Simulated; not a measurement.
Here is the system:

SrTe:
```xyz
2
Lattice="0.0000 3.3529 3.3529 3.3529 0.0000 3.3529 3.3529 3.3529 0.0000" Properties=species:S:1:pos:R:3 pbc="T T T"
Sr     0.0000     0.0000     0.0000
Te     3.3529     3.3529     3.3529
```

This is the r²SCAN-relaxed structure.

Problem. All from the unnamed program at the r²SCAN level (PAW), unless another level is named. Estimate the band gap.

Solution. 2.17 eV (indirect).

Problem. Give the HSE06 gap on the r²SCAN cell.

Solution. 2.49 eV.

Problem. What about the electron effective mass?

Solution. 0.26, 0.26, 1.3 mₑ (principal values).

Problem. What about the hole effective mass, band 2 of 3 at the edge?

Solution. 0.96 along [100], 0.58 along [110], 0.67 along [111] (mₑ).

Problem. Next, the weight of the conduction-edge state by species (Voronoi cells)?

Solution. Sr 61 %, Te 39 %.

Space group Fm-3m (rock salt). Symmetry was held in the r²SCAN relaxation. Spin–orbit coupling is left out wherever it is not named.

Potentials: the later of the program's two PAW sets.
